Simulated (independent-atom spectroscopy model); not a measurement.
Calculated thin-foil intensities (RBEB ionisation, xraylib yields and rates) for an ideal detector. Only a fixed set of main lines is modelled (Kα, Kβ; from Sc Lℓ, Lη, Lα, Lβ1-4,6,15, Lγ1-3; from Gd Mα and Mβ, which are rough), and Siegbahn partners within 80 eV are merged at their weighted mean. Lines under 0.5 % are left out. Conditions: 120 keV beam, spectrum up to 40 keV.

Q: Every element of the compound shows at least one peak. Which elements are present, and in what ratio?

| energy (keV) | relative intensity |
| --- | --- |
| 0.525 | 100.0 |
| 0.615 | 7.7 |
| 0.628 | 2.1 |
| 0.705 | 72.3 |
| 0.718 | 20.6 |
| 0.792 | 4.1 |
| 4.993 | 1.7 |
| 5.633 | 42.5 |
| 6.196 | 2.8 |
| 6.206 | 18.7 |
| 6.317 | 4.1 |
| 6.400 | 90.6 |
| 6.587 | 7.1 |
| 7.058 | 12.2 |
| 7.183 | 3.2 |
| 7.482 | 1.6 |
| 39.522 | 1.4 |

In this model the signal per atom, relative to the largest, is 0.552 for the peak at 0.525, 1.00 for the peak at 6.400, 0.938 for the peak at 5.633.

A: SmFe₂O₄. Assignments: 0.525 O Kα1,2, 0.615 Fe Lℓ, 0.628 Fe Lη, 0.705 Fe Lα1,2, 0.718 Fe Lβ1, 0.792 Fe Lβ3,4, 4.993 Sm Lℓ, 5.633 Sm Lα1,2, 6.196 Sm Lβ4, 6.206 Sm Lβ1, 6.317 Sm Lβ3, 6.400 Fe Kα1,2, 6.587 Sm Lβ2,15, 7.058 Fe Kβ1,3, 7.183 Sm Lγ1, 7.482 Sm Lγ2,3, 39.522 Sm Kα2. Intensity over signal per atom gives O 100.0/0.552 ≈ 180, Fe 90.6/1.00 ≈ 91, Sm 42.5/0.938 ≈ 45, in the ratio 4 : 2 : 1.
